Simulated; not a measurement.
GeF$_{2}$ in space group P2_12_12_1 (No. 19; Ge on 4a, F on 4a, F on 4a) under volume change, plane-wave PAW r²SCAN+D4, shape and atoms relaxed at each volume.

```
V (Å³/atom)  E − E(relaxed) (meV/atom)  P (GPa)  gap on the k-mesh (eV)
-----------  -------------------------  -------  ----------------------
14.234                             8.5     2.21                    4.47
14.704                             3.4     1.27                    4.47
15.173                             0.8     0.55                    4.48
15.642                             0.0     0.00                    4.49
16.111                             0.6    -0.41                    4.50
16.581                             2.3    -0.73                    4.52
17.050                             4.7    -0.87                    4.54
```

### Question
What does a third-order Birch–Murnaghan fit give for V₀, B₀ and B′?

### Answer
V₀ = 15.63 Å³/atom, B₀ = 15.7 GPa, B′ = 9.2.

### Question
How does the gap respond to pressure near equilibrium?

### Answer
dE_g/d ln V ≈ 0.4 eV, so dE_g/dP = −(dE_g/d ln V)/B₀ ≈ -26 meV/GPa (for the gap sampled on this mesh).

The workflow started from a Materials Project entry (that database holds measured and hypothetical structures alike); the Crystallography Open Database files this formula in space group No. 19, but the cells were not matched. Whether it is the stable phase at ambient conditions was not checked. The cell was relaxed with r²SCAN+D4 under the symmetry of its start; whether a distortion lowers the energy is not shown. Spin–orbit coupling is left out wherever it is not named.

Potentials: the later of the program's two PAW sets.
